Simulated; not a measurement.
Al4C3:
```cif
data_C9Al12
_chemical_formula_sum 'Al12 C9'
_space_group_name_H-M_alt 'R-3m :H'
_space_group_IT_number 166
_space_group_name_Hall '-R 3 2"'
_cell_length_a 3.33195
_cell_length_b 3.33195
_cell_length_c 24.93291
_cell_angle_alpha 90.000
_cell_angle_beta 90.000
_cell_angle_gamma 120.000
loop_
_atom_site_label
_atom_site_type_symbol
_atom_site_symmetry_multiplicity
_atom_site_Wyckoff_symbol
_atom_site_fract_x
_atom_site_fract_y
_atom_site_fract_z
_atom_site_occupancy
Al1 Al 6 c 0.00000 0.00000 0.13004 1
Al2 Al 6 c 0.00000 0.00000 0.29349 1
C1 C 6 c 0.00000 0.00000 0.21679 1
C2 C 3 a 0.00000 0.00000 0.00000 1
```
(The calculation used a cell of 7 atoms; values per cell refer to that cell.)

Relaxed at zero pressure with HSE06 (plane waves, PAW).

The volume is raised by 6 % and shape and atoms relax at that volume. What pressure results, and how do the axes share the change?

-9.0 GPa; a 1.9 %, b 1.9 %, c 2.0 %; the energy rises by 20 meV/atom.

Give the new structure.


Space group R-3m, hexagonal axes (No. 166); a = b = 3.396 Å, c = 25.444 Å, α = β = 90.00°, γ = 120.00°

```csv
atom,site,symmetry,x,y,z
Al,6c,3m,0.0000,0.0000,0.1301
Al,6c,3m,0.0000,0.0000,0.2933
C,6c,3m,0.0000,0.0000,0.2168
C,3a,-3m,0.0000,0.0000,0.0000
```

The phase is kept; no other phase was compared at this pressure.

The first step of the workflow began from a Materials Project structure, measured or hypothetical; the Crystallography Open Database files this formula in space group No. 166, but the cells were not matched. Whether it is the stable phase at ambient conditions was not checked. The HSE06 relaxation kept the symmetry of its start; its stability against distortions is not shown here.

Potentials: the later of the program's two PAW sets.
